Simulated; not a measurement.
VGaNi6 (space group P4/mmm)

```
CELL_PARAMETERS angstrom
      3.51550     0.00000     0.00000
      0.00000     3.51550     0.00000
      0.00000     0.00000     7.02005
ATOMIC_POSITIONS crystal
  V  0.00000 0.00000 0.50000
  Ga 0.00000 0.00000 0.00000
  Ni 0.50000 0.50000 0.00000
  Ni 0.50000 0.50000 0.50000
  Ni 0.50000 0.00000 0.25660
  Ni 0.50000 0.00000 0.74340
  Ni 0.00000 0.50000 0.25660
  Ni 0.00000 0.50000 0.74340
```

The slice is a (001) plane (indices of the conventional cell) through the point (0.000, 0.500, 0.257) (fractional), spanned by u = [100] and v = [010] in vectors of this cell: u (3.52 Å) and v (3.52 Å, at 90° to u). It covers one period; positions are fractions (u, v).

Computed with PBEsol (plane waves to 420 eV, PAW, scalar-relativistic). k mesh 13×13×7. These are valence fields of a PAW run, semicore shells included where kept as valence: close to a nucleus they are smooth pseudo fields. This structure of VGaNi6 comes from the Materials Project and wasn't matched to a measured cell, so whether it has been observed is unchecked. VGaNi6 is run without spin polarisation. VGaNi6 was relaxed with its symmetry unable to fall.

**Question.** What is the valence density on the shortest Ni–Ni line in this plane (2.49 Å), at its midpoint?

**Answer.** 0.34 e/Å³.

**Question.** What is the ELF at the midpoint of the shortest Ni–Ni line in this plane (2.49 Å)?

**Answer.** 0.27.

**Question.** Predict the map of the electrostatic potential energy of an electron, from the cell's mean on the slice.

**Answer.** 
```tsv
v \ u	0.00	0.11	0.21	0.32	0.43	0.54	0.64	0.75	0.86	0.96
0.86	x	x	x	10.7	11.9	11.9	11.5	6.8	x	x
0.71	6.4	8.2	9.5	x	x	x	x	9.0	8.9	6.7
0.57	12.3	11.8	7.4	x	x	x	x	x	11.1	12.3
0.43	12.3	11.8	7.4	x	x	x	x	x	11.1	12.3
0.29	6.4	8.2	9.5	x	x	x	x	9.0	8.9	6.7
0.14	x	x	x	10.7	11.9	11.9	11.5	6.8	x	x
0.00	x	x	x	10.3	13.5	13.8	11.9	x	x	x
```

Values: electrostatic potential energy of an electron, from the cell's mean, in eV. Points within 1 Å of a nucleus are blanked (x), as the pseudised field means little there. The zero, the cell's mean, hangs on the PAW cores.
